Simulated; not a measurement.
KNbO₃:
Space group R3m, hexagonal axes (No. 160); a = 5.6577 Å, b = 5.6577 Å, c = 6.9492 Å, α = 90.00°, β = 90.00°, γ = 120.00°

```
atom  site  symmetry       x       y       z
----  ----  --------  ------  ------  ------
K       3a        3m  0.0000  0.0000  0.9857
Nb      3a        3m  0.0000  0.0000  0.4963
O       9b        .m  0.1672  0.3343  0.3038
```
(The calculation used a cell of 5 atoms; values per cell refer to that cell.)

Relaxed with PBEsol.

Decompose the optical modes at the zone centre into irreducible representations, and say which are infrared and Raman allowed.

Point group 3m: Γ_opt = 3A1 + A2 + 4E. Infrared: A1, E. Raman: A1, E.

Assign frequencies (DFPT, PBEsol in a plane-wave PAW code; without the LO–TO term).

E 177, A1 179, E 205, A1 241, A2 244, E 273, E 513, A1 568 cm⁻¹.

This is a known low-temperature phase of the composition, computed here at zero pressure and temperature. Symmetry was held in the PBEsol relaxation; of distortions, only those at the zone centre were tested. No spin polarisation was allowed.

Potentials: the later of the program's two PAW sets.
